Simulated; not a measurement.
Consider the following.

TiSi$_{2}$:
```xyz
6
Lattice="1.7730 -6.7834 0.0000 1.7730 6.7834 0.0000 0.0000 0.0000 3.5792" Properties=species:S:1:pos:R:3 pbc="T T T"
Ti     1.7730    -5.3839     2.6844
Ti     1.7730     5.3839     0.8948
Si     1.7730    -0.8027     2.6844
Si     1.7730     0.8027     0.8948
Si     1.7730     3.3955     2.6844
Si     1.7730    -3.3955     0.8948
```

This is the PBE-relaxed structure.

All from the unnamed program at the PBE level (PAW), unless another level is named. Predict the electronic character.

metallic (no gap).

Predict the density of states at the Fermi level.

0.24 states/eV per atom (mean over ±0.08 eV).

Next, the formation energy from the elements (no fitted shifts)?

-0.56 eV/atom.

Space group Cmcm. The cell was relaxed with PBE under the symmetry of its start. No spin polarisation was allowed. The references are the lowest solids computed at this level, not always the standard phases.

Potentials: the earlier of the program's two PAW sets.
